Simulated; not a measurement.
## Is this CrB4Mo structure stable?

It was relaxed at this level from a Materials Project cell.

Computed with an electronic-structure code, DFT PBE, scalar-relativistic, plane waves, PAW. Settings of the last relaxation (6-atom cell): 420 eV, 12×12×6 k points, Gaussian smearing of 0.10 eV, collinear spin.

```cif
data_structure
_symmetry_space_group_name_H-M 'P6/mmm'
_symmetry_Int_Tables_number 191
_cell_length_a 3.0181
_cell_length_b 3.0181
_cell_length_c 6.3167
_cell_angle_alpha 90.000
_cell_angle_beta 90.000
_cell_angle_gamma 120.000
_cell_volume 49.83
loop_
_atom_site_label
_atom_site_type_symbol
_atom_site_symmetry_multiplicity
_atom_site_Wyckoff_symbol
_atom_site_fract_x
_atom_site_fract_y
_atom_site_fract_z
_atom_site_occupancy
Cr1 Cr 1 a 0.00000 0.00000 0.00000 1
B1 B 4 h 0.33333 0.66667 0.76348 1
Mo1 Mo 1 b 0.00000 0.00000 0.50000 1
```

The zero of energy is the elements' standard structures at the same level; no fitted shifts are applied.

Question: These tests were run: energy against the elements; phonons at Γ. What do they show?

Answer:

```tsv
test	result
energy against the elements	−0.33 eV/atom
phonons at Γ	lowest optical mode 123 cm⁻¹
```

It fails none of these tests. Competing phases weren't compared here. Phonons away from Γ weren't computed.

Another magnetic order may lie lower. The run for the phonons used a 12×12×6 k mesh and Gaussian smearing of 0.20 eV. The cell carries site moments Cr 1.8 μB.

Wall-clock times, where recorded: PBE single point (6 atoms), 11 s; PBE cell relaxation (6 atoms), 2.2 min; PBE phonon run, 16 min. They ran on one thread of AMD EPYC (Zen 3). Launch command: `dft run input.yaml --threads 1 --pin off --max-ram 2560MiB --backend cpu --events-out ev --progress --plain --runs-dir out`. The times give a sense of scale, and aren't a controlled comparison. The hosts were shared, and the program was a development build.
